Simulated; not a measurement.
## PaPdSi in the BaPtSb-type structure

Computed with an electronic-structure code (plane waves, PAW, 420 eV cutoff): PBEsol, scalar-relativistic, collinear spin, Γ-centred 8×8×8 mesh, 0.05 eV Gaussian smearing; PAW files: the program's generated set soft_2.

```cif
data_structure
_symmetry_space_group_name_H-M 'P 1'
_symmetry_Int_Tables_number 1
_cell_length_a 4.2126
_cell_length_b 4.2126
_cell_length_c 3.6754
_cell_angle_alpha 90.000
_cell_angle_beta 90.000
_cell_angle_gamma 120.000
_cell_volume 56.49
loop_
_atom_site_label
_atom_site_type_symbol
_atom_site_fract_x
_atom_site_fract_y
_atom_site_fract_z
_atom_site_occupancy
Pa1 Pa 0.00000 0.00000 0.00000 1
Pd1 Pd 0.66667 0.33333 0.50000 1
Si1 Si 0.33333 0.66667 0.50000 1
```

This is a trial structure made by placing the elements on a prototype's sites, so it needn't be the stable form.

Magnetic state: non-magnetic, site spin moments none.

Which orbitals carry the states at the Fermi level, and how many states are there?

Within 0.1 eV of it: Pa 5f 53 %, Pa 6d 27 %, Si 3p 10 % (shares among the projected shells). The density of states at the Fermi level is about 3.1 states/eV per cell, averaged over 0.3 eV.

Density of states (tetrahedra, averaged over 0.5 eV; states/eV per cell of 3 atoms; energy in eV from the Fermi level; projections on Löwdin-orthogonalised atomic orbitals, summed over sites):

```tsv
E	total	Pa 5f up	Pa 5f down	Pd 4d up	Pd 4d down	Si 3p	Pa 6d up	Pa 6d down
-7.60	0.0	0.0	0.0	0.0	0.0	0.0	0.0	0.0
-7.10	0.0	0.0	0.0	0.0	0.0	0.0	0.0	0.0
-6.60	0.0	0.0	0.0	0.0	0.0	0.0	0.0	0.0
-6.10	0.0	0.0	0.0	0.0	0.0	0.0	0.0	0.0
-5.60	1.7	0.0	0.0	0.4	0.4	0.4	0.1	0.1
-5.10	3.8	0.0	0.0	1.1	1.1	0.8	0.3	0.3
-4.60	5.0	0.1	0.1	1.9	1.9	0.5	0.2	0.2
-4.10	6.7	0.1	0.1	2.9	2.9	0.2	0.2	0.2
-3.60	2.2	0.0	0.0	0.7	0.7	0.2	0.1	0.1
-3.10	2.4	0.0	0.0	0.6	0.6	0.3	0.3	0.3
-2.60	1.7	0.1	0.1	0.4	0.4	0.2	0.2	0.2
-2.10	1.8	0.1	0.1	0.2	0.2	0.5	0.2	0.2
-1.60	2.0	0.1	0.1	0.2	0.2	0.6	0.3	0.3
-1.10	2.6	0.3	0.3	0.2	0.2	0.9	0.3	0.3
-0.60	2.3	0.3	0.3	0.1	0.1	0.5	0.4	0.4
-0.10	2.7	0.7	0.7	0.1	0.1	0.3	0.4	0.4
0.40	6.9	2.8	2.8	0.1	0.1	0.1	0.4	0.4
0.90	14.1	6.2	6.2	0.2	0.2	0.2	0.4	0.4
1.40	5.9	2.2	2.2	0.1	0.1	0.2	0.4	0.4
1.90	1.8	0.4	0.4	0.1	0.1	0.2	0.3	0.3
2.40	0.7	0.1	0.1	0.0	0.0	0.1	0.2	0.2
2.90	1.3	0.1	0.1	0.1	0.1	0.1	0.4	0.4
3.40	1.8	0.1	0.1	0.0	0.0	0.2	0.6	0.6
3.90	2.2	0.1	0.1	0.0	0.0	0.3	0.7	0.7
4.40	2.1	0.1	0.1	0.0	0.0	0.3	0.5	0.5
4.90	1.7	0.0	0.0	0.0	0.0	0.3	0.3	0.3
5.40	2.4	0.0	0.0	0.0	0.0	0.4	0.5	0.5
5.90	1.6	0.0	0.0	0.0	0.0	0.4	0.3	0.3
```

The calculation's cell holds 35 valence electrons, an odd number. Without magnetic order each band takes two, so one stays part-filled and the crystal must be a metal. (Only strong correlation, outside this picture, could make a Mott insulator of it.)

Spin–orbit coupling, which matters for such heavy elements, is left out. The run wasn't fully tested for a lower electronic state. The starting moments died out; a magnetic state reached from other starts isn't excluded.

Cost: a run of the calculation behind this (3 atoms in its input, 2 SCF iterations) needed 33 s on 4 threads of Arm Neoverse V1. Launch command: `dft run input.yaml --threads 4 --pin off --max-ram 4096MiB --backend cpu --events-out ev --progress --plain --runs-dir out`. The host was shared, so the time is rough. The program was a development build.
